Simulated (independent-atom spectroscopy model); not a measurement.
## X-ray reflectivity of SiO₂ / Fe / GaN

Model calculation of the specular X-ray reflectivity by Parratt recursion with Névot-Croce roughness and Henke factors; no beam divergence or background; θ is the grazing angle of incidence, not 2θ. Photon energy 6930.3 eV; layers from the top.

```
layer  density (g/cm³)  thickness (nm)  roughness of its top (nm)
 SiO₂             2.01              18                       0.53
   Fe             6.98            2.11                        0.7
  GaN             6.15       substrate                       0.52
```

```tsv
θ (°)	log₁₀ R
0.1	-0.01
0.15	-0.01
0.2	-0.02
0.25	-0.04
0.3	-0.11
0.35	-0.10
0.4	-0.37
0.45	-1.24
0.5	-1.94
0.55	-1.83
0.6	-1.79
0.65	-1.99
0.7	-2.48
0.75	-3.22
0.8	-2.91
0.85	-2.65
0.9	-2.70
0.95	-3.02
1	-3.72
1.05	-3.92
1.1	-3.41
1.15	-3.29
1.2	-3.45
1.25	-3.94
1.3	-4.88
1.35	-4.25
1.4	-3.91
1.45	-3.92
1.5	-4.21
1.55	-4.96
1.6	-5.44
1.65	-4.63
1.7	-4.45
1.75	-4.57
1.8	-5.01
1.85	-6.41
1.9	-5.61
1.95	-5.09
2	-5.03
2.05	-5.25
```

The reflectivity stays below one half from 0.4° on. Away from its ends the grid shows 6 minima deeper than 0.02 in log₁₀ R, and log₁₀ R is -5.2 at 2.05°.
